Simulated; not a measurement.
Te (trigonal Se type), relaxed and computed with several functionals (plane waves, PAW).

```tsv
functional	a (Å)	c (Å)	V (Å³/atom)	gap (eV)
LDA	4.279	5.928	31.33	none
r²SCAN+D4	4.516	5.925	34.89	0.40
r²SCAN	4.625	5.904	36.45	0.54
PBEsol	4.318	5.957	32.06	none
```

Weakly bound layers, chains or molecules computed without a dispersion correction, so cells and soft constants are ill determined: Te, trigonal Se type with LDA; Te, trigonal Se type with r²SCAN; Te, trigonal Se type with PBEsol. All cells were relaxed under the symmetry of their starts (and spin orders); stability against distortions was not tested throughout. Scalar-relativistic: spin–orbit coupling is off unless named, which matters more the heavier the elements.

Potentials: the earlier of the program's two PAW sets. The files were generated under PBE; for other functionals the program regenerates the frozen cores, and for LDA and PBEsol the local potential too.

The program is a plane-wave DFT code.
